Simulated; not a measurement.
With the unnamed program at the r²SCAN level (PAW), Sc in the dhcp (α-La type) structure (P6_3/mmc) relaxes to a = 3.312 Å, c = 10.527 Å. Sc on 2a has 12 nearest neighbours from 3.25 Å (cuboctahedral); Sc on 2c has 12 nearest neighbours from 3.25 Å (anticuboctahedral).

Electronic character: metallic (no gap).

An equation-of-state fit gives a bulk modulus of 53.5 GPa. The relaxed-ion elastic constants in GPa are C11 = 86.9, C12 = 45.9, C13 = 31.8, C33 = 93.9, C44 = 25.5. The elastic constants imply a Debye temperature near 326 K.

The start of the workflow was typed in or built on a structure type. Its sites differ from those of the usual phase in this space group: another stacking or structure type. The cell was relaxed with r²SCAN under the symmetry of its start; whether a distortion lowers the energy is not shown. No spin polarisation was allowed. As this level gives no gap, shear constants depend on the k-mesh and smearing (Fermi–Dirac, 0.1 eV here). Axis ratios of metals converge slowly with the k-mesh, so a and c are less sure than the volume. On the denser mesh and wider smearing of the elastic run this cell carries a stress of 0.3 GPa.

Potentials: the later of the program's two PAW sets.
